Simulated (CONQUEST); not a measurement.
A self-consistent single point of TaN (P-6m2, 4 atoms in the cell; from Materials Project mp-1459, changed as shown) with CONQUEST.

Method: PBEsol, numerical atomic orbitals double-zeta with polarisation (the shipped basis), PseudoDojo norm-conserving potentials made for PBEsol in CONQUEST.

The change in words: lattice scaled by 0.98. Reference geometry (P-6m2):
```
TaN
1.0
    2.92553     0.00000     0.00000
    0.00000     5.06717     0.00000
    0.00000     0.00000     2.87602
Ta N
2 2
Direct
  0.00000   0.00000   0.50000
  0.50000   0.50000   0.50000
  0.50000   0.16667   0.00000
  0.00000   0.66667   0.00000
```

Reference input (self-consistent single point, DFT, PBEsol, numerical atomic orbitals double-zeta with polarisation (the shipped basis), PseudoDojo norm-conserving potentials made for PBEsol): basis = DZP; Diag.MPMeshX, Y, Z = 12 8 12; potentials = PseudoDojo norm-conserving PBEsol; Grid.GridCutoff = 140 Ha; DM.SolutionMethod = diagon; Diag.kT = 0.004998 Ha; Diag.GammaCentred = true; minE.SCTolerance = 1.0e-06; SC.MaxIters = 100; SC.LinearMixingFactor = 0.5; SC.KerkerPreCondition = true; SC.KerkerFactor = 0.3 1/bohr. This run's input differs from it in these lines:

```diff
@@ -33,5 +33,5 @@
 # file: coords.dat
-     2.925534000      0.000000000      0.000000000
-     0.000000000      5.067175000      0.000000000
-     0.000000000      0.000000000      2.876018000
+     2.867023000      0.000000000      0.000000000
+     0.000000000      4.965831000      0.000000000
+     0.000000000      0.000000000      2.818498000
 4
```

Log, with long lists cut:

```
    new_SC_potl: Starting.  Tolerance:  0.10000E-05

    PulayMixSC: Starting Pulay mixing, A_up =  0.500 A_dn =  0.500
    PulayMixSC: Spin non-polarised calculation.
    PulayMixSC: with Kerker preconditioning, q0 =  0.300
          Harris-Foulkes Energy            :     -4110.703806290797729 eV
          GroundState Energy (E-(1/2)TS)   :     -4110.708629615909558 eV
          Free Energy (E-TS)               :     -4110.713452941021387 eV
          DFT Total Energy                 :     -4103.472737235211753 eV
          Total number of electrons        :        36.000000000001180
   [... lines left out ...]
          Total number of electrons        :        36.000007468421870
    PulayMixSC: Pulay iteration     9 residual:              0.12050E-05
          Harris-Foulkes Energy            :     -4108.406034663309583 eV
          GroundState Energy (E-(1/2)TS)   :     -4108.413870259112628 eV
          Free Energy (E-TS)               :     -4108.421705854916581 eV
          DFT Total Energy                 :     -4108.406034606127832 eV
          Total number of electrons        :        36.000007973014000
    PulayMixSC: Pulay iteration    10 residual:              0.73913E-06
    PulayMixSC: Reached SCF tolerance of  0.73913E-06 after     10 iterations
      | Number of electrons      =        36.000008
      |* band energy as 2Tr[K.H] =     -1067.066627727884224 eV
      |  screened ion-ion energy =     -2826.388105813946368 eV
      |  Ha correction           =         8.866316304979257 eV
      |  XC correction           =      -223.817546613941801 eV
      | GS Energy as E-(1/2)TS   =     -4108.413870259112628 eV
      | Free Energy as E-TS      =     -4108.421705854916581 eV
      |* Harris-Foulkes energy   =     -4108.406034663309583 eV
      |* DFT total energy        =     -4108.406034606127832 eV
      |  estimated accuracy      =        -0.000000057182440 eV

    force: Forces on atoms (eV/A )
    force:  Atom   X              Y              Z
   [... lines left out ...]
    force: Maximum force :        0.00568020(eV/A ) on atom         2 in y direction
   [... lines left out ...]
    force: Force Residual:        0.00599938 eV/A
    force: Total stress:        -26.53037935    -0.00000955     0.00000000 GPa
                            -0.00000961   -26.80334674     0.00000000
                             0.00000000     0.00000000   -29.13033015
    force: Average pressure:     27.48801875 GPa

    force: Finished force
    get_E_and_F: Change in energy during last step of electronic optimisation: -0.19404E-06
```

The run converged in 10 iterations. CONQUEST prints the stress tensor with tension positive. Against the reference run the free energy rises by 54.5 meV/atom and the pressure goes from 1.92 to 27.49 GPa.

The program uses no crystal symmetry, so grid and mesh can part values that symmetry would make equal. The atom-centred basis is finite, which shifts total energies and pressures against plane waves. The structure comes from a collection of computed structures, made at another level of theory; the collection holds predicted forms beside known ones. Its lattice was then scaled. At this pressure the cell is far from its equilibrium volume at this level.

Cost on one core: very roughly 6 core-minutes.
